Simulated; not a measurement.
Input:

Li₆SI₂O:
```cif
data_I2Li6OS
_chemical_formula_sum 'Li6 I2 S1 O1'
_space_group_name_H-M_alt 'P 1'
_space_group_IT_number 1
_cell_length_a 6.23981
_cell_length_b 6.23981
_cell_length_c 6.23981
_cell_angle_alpha 60.000
_cell_angle_beta 60.000
_cell_angle_gamma 60.000
loop_
_space_group_symop_operation_xyz
  'x, y, z'
loop_
_atom_site_label
_atom_site_type_symbol
_atom_site_fract_x
_atom_site_fract_y
_atom_site_fract_z
_atom_site_occupancy
Li1 Li 0.27591 0.72409 0.72409 1
Li2 Li 0.72409 0.27591 0.27591 1
Li3 Li 0.72409 0.27591 0.72409 1
Li4 Li 0.27591 0.72409 0.27591 1
Li5 Li 0.72409 0.72409 0.27591 1
Li6 Li 0.27591 0.27591 0.72409 1
I1 I 0.25000 0.25000 0.25000 1
I2 I 0.75000 0.75000 0.75000 1
S1 S 0.00000 0.00000 0.00000 1
O1 O 0.50000 0.50000 0.50000 1
```

This is the r²SCAN-relaxed structure.

Task: All from DFT-r²SCAN with PAW potentials, unless another level is named. Give the Bader charges.

Result: Li +0.90, I -0.94, S -1.72, O -1.78 e.

Space group Fm-3m. The start of the workflow was typed in or built on a structure type; neither database checked (COD, Materials Project) lists it. Its standing as an ambient phase is unchecked. The r²SCAN relaxation kept the symmetry of its start; whether a distortion lowers the energy is not shown. The volume moved by 21 % from the start of the relaxation. Spin–orbit coupling is left out wherever it is not named.

Potentials: the later of the program's two PAW sets.
